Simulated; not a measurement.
With the unnamed program at the PBE+D3(BJ) level (PAW), Tb in the hexagonal phase (P6_3/mmc; Tb on 4f, Tb on 2b) relaxes to a = 3.489 Å, c = 16.994 Å.

Electronic character: metallic (no gap). The magnetic state found is ferrimagnetic. The net moment is 1.94 μB per atom.

The first step of the workflow began from a Materials Project structure, measured or hypothetical. Its sites differ from those of the usual phase in this space group: another stacking or structure type. The PBE+D3(BJ) relaxation kept the symmetry of its start, as lowered by the spin order; whether a distortion lowers the energy is not shown. The final state is ferrimagnetic, the only order run, not a proven ground state. The 4f shell is in the valence, and the state reached may lie above the lowest one. No Hubbard U is applied. The pairwise dispersion correction was not fitted to metals. Axis ratios of metals converge slowly with the k-mesh, so a and c are less sure than the volume. Spin–orbit coupling is left out wherever it is not named.

Potentials: the later of the program's two PAW sets.
